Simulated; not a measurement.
Relaxed-ion elastic tensor of ScPd₃N (anti-perovskite, Pm-3m) in GPa (Voigt order), PBEsol in a plane-wave PAW code; density 8.83 g/cm³, 14.23 Å³ per atom.

|  | 1 | 2 | 3 | 4 | 5 | 6 |
|---|---|---|---|---|---|---|
| 1 | 298 | 124 | 124 | 0.0 | 0.0 | 0.0 |
| 2 | 124 | 298 | 124 | 0.0 | 0.0 | 0.0 |
| 3 | 124 | 124 | 298 | 0.0 | 0.0 | 0.0 |
| 4 | 0.0 | 0.0 | 0.0 | 14.1 | 0.0 | 0.0 |
| 5 | 0.0 | 0.0 | 0.0 | 0.0 | 14.1 | 0.0 |
| 6 | 0.0 | 0.0 | 0.0 | 0.0 | 0.0 | 14.1 |

### Question
Is the crystal mechanically stable?

### Answer
Yes: the smallest eigenvalue of C is 14.1 GPa.

### Question
Work out the Voigt, Reuss and Hill averages.

### Answer
K_V = 182, K_R = 182, K_H = 182; G_V = 43.3, G_R = 21.2, G_H = 32.3 GPa.

### Question
Give Young's modulus, Poisson's ratio, Pugh's ratio and the universal anisotropy index.

### Answer
E = 9KG/(3K + G) = 91.4 GPa; ν = 0.42; K/G = 5.65 (ductile by the Pugh limit of 1.75); A_U = 5G_V/G_R + K_V/K_R − 6 = 5.19.

### Question
Estimate the sound speeds and the Debye temperature.

### Answer
v_l = √((K + 4G/3)/ρ) = 5050 m/s, v_t = √(G/ρ) = 1910 m/s, mean 2170 m/s; Θ = (h/k)(3n/4πV)^(1/3) v_m = 267 K.

### Question
Give the Zener ratio and Young's modulus along [100], [110] and [111].

### Answer
A = 2C44/(C11 − C12) = 0.16; 1/E = S11 − 2(S11 − S12 − S44/2)Γ with Γ = 0, 1/4, 1/3 gives 225, 51.9, 41.3 GPa.

The start of the workflow was typed in or built on a structure type; neither database checked (COD, Materials Project) lists it. Its standing as an ambient phase is unchecked. The cell was relaxed with PBEsol under the symmetry of its start; phonons show weakly imaginary modes. The run is not spin-polarised. As this level gives no gap, shear constants depend on the k-mesh and smearing (Fermi–Dirac, 0.1 eV here).

Potentials: the earlier of the program's two PAW sets. The files were generated under PBE; for other functionals the program regenerates the frozen cores, and for LDA and PBEsol the local potential too.
